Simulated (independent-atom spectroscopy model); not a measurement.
**MgMn₂B₂O₆: electron backscattering and penetration**

Material: MgMn₂B₂O₆, density 3.375 g/cm³ (from a DFT-relaxed cell). Simulated by single-scattering Monte Carlo in a thick homogeneous target (6000 tracks per energy, so values carry statistical noise): Dirac partial-wave elastic cross sections of free atoms and continuous slowing down by the Joy-Luo formula, without straggling or secondary electrons. Tracks are followed down to 3 % of the beam energy or 100 eV, whichever is larger.

Input settings:

```yaml
task: "sem"
elements: ["Mg", "Mn", "B", "O"]
counts: [1, 2, 2, 6]
density: 3.375   # g/cm^3
beam_energy: [3, 7, 50]   # keV
tilt: 0   # deg
```

Beam tilt 0° from the normal.

```tsv
beam (keV)	backscatter coefficient	mean exit energy / beam energy	depth holding 99 % of tracks (nm)	median deposition depth (nm)	radius holding 90 % of exits (nm)
3	0.17	0.63	110	39	59
7	0.17	0.63	440	160	250
50	0.15	0.59	12000	4700	8000
```

Run: 1.1 s of CPU time on 1 thread of Intel(R) Xeon(R) Processor @ 2.60GHz (shared host), peak memory 0.87 GiB.
